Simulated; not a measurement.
The computed numbers are results of HSE06, scalar-relativistic (no spin polarisation) in a plane-wave PAW code at 600 eV, Γ-centred 4×4×4 mesh, 0.05 eV Gaussian smearing. The datasets are the program's generated set soft_2.

A crystal of composition XS, relaxed at this level of theory, gives this pattern between 10° and 80°.

Cu Kα1 powder pattern (kinematic, no thermal factors).
2θ (°) (relative intensity): 23.33 (98), 27.00 (100), 38.55 (79), 45.55 (55), 47.70 (29), 55.66 (14), 61.16 (24), 62.93 (38), 69.75 (29), 74.67 (19)

Problem. Which lattice and cell does the pattern come from?

Solution. Cubic, space group Fm-3m (No. 225), a = 6.600 Å, b = 6.600 Å, c = 6.600 Å, α = 90.00°, β = 90.00°, γ = 90.00°. The line positions fix the lattice at most, not the space group, and lines under 1 % of the strongest aren't listed; this is the group of the computed cell.

The calculation on XS, where X is one element, gave:

```yaml
Band_gap: 3.32 eV
Smallest_direct_gap: 3.32 eV
Bulk_modulus_Birch–Murnaghan: 41 GPa
Pressure_derivative_B0′: 4.5
```

Sites: X on 4b, S on 4a.

Problem. Which element is X?
A. Th
B. Ac
C. Fr
D. Ra

Solution. D. X is Ra, so the compound is RaS.

The start was a prototype's sites filled with these elements, not a measured cell.

These numbers lack spin–orbit coupling. Pressures of hybrids are less tightly converged.

Time and hardware: 5 of the runs behind this (HSE06 single point; inputs of 2 atoms) took 69 s to 8.3 min of wall time each (median 76 s), on 4 threads (processor not recorded). The program was a development build.
